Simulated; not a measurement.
Si₃N₄ (Fd-3m), relaxed with PBEsol (plane waves, PAW): a = b = c = 7.743 Å, α = β = γ = 90.00°.

```
Property                              Result
------------------------------------  ------
gap (eV)                                3.29
ΔH_f (eV/atom)                         -1.13
B₀ by P(V) fit (GPa)                     308
K_Hill (GPa)                             308
G_Hill (GPa)                             254
ε∞                                      5.31
ε0                                      12.6
highest Γ mode, no LO–TO term (cm⁻¹)     954
Θ_D (K)                                 1290
```

The same phase is relaxed and computed with r²SCAN in the same code. What are the cell and these values now?

a = b = c = 7.7300 Å, α = β = γ = 90.00°.

* **gap (eV)**: 4.03
* **ΔH_f (eV/atom)**: -1.11
* **B₀ by P(V) fit (GPa)**: 321
* **K_Hill (GPa)**: 322
* **G_Hill (GPa)**: 274
* **ε∞**: 4.91
* **ε0**: 12.0
* **highest Γ mode, no LO–TO term (cm⁻¹)**: 981
* **Θ_D (K)**: 1340

All cells were relaxed under the symmetry of their starts (and spin orders); stability against distortions was not tested throughout.

Potentials: the earlier of the program's two PAW sets. The files were generated under PBE; for other functionals the program regenerates the frozen cores, and for LDA and PBEsol the local potential too.

The program is a plane-wave DFT code.

Formation energies count from the lowest solids of the elements computed at the same level, not from gases.
